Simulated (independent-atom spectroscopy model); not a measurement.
Calculated for a thin film: kinematic factor at the mean atomic weight, Rutherford cross section in the laboratory frame with L'Ecuyer screening, area = atoms × cross section. Energy loss, isotope splitting and nuclear resonances are left out, resolution is ideal, and atoms about as light as the ion give no peak. Conditions: 0.2 MeV ¹H ions, scattering angle 150°.

Question: Which composition gives this spectrum?

| energy (keV) | relative intensity |
| --- | --- |
| 174.0 | 100.0 |
| 184.9 | 94.9 |

In this model the signal per atom, relative to the largest, is 0.351 for the peak at 174.0, 1.00 for the peak at 184.9.

A. Ti₃Al
B. TiAl₃
C. TiAl₂
D. Ti₃Al₅

Answer: B. Assignments: 174.0 Al, 184.9 Ti. Intensity over signal per atom gives Al 100.0/0.351 ≈ 280, Ti 94.9/1.00 ≈ 95, in the ratio 3 : 1.
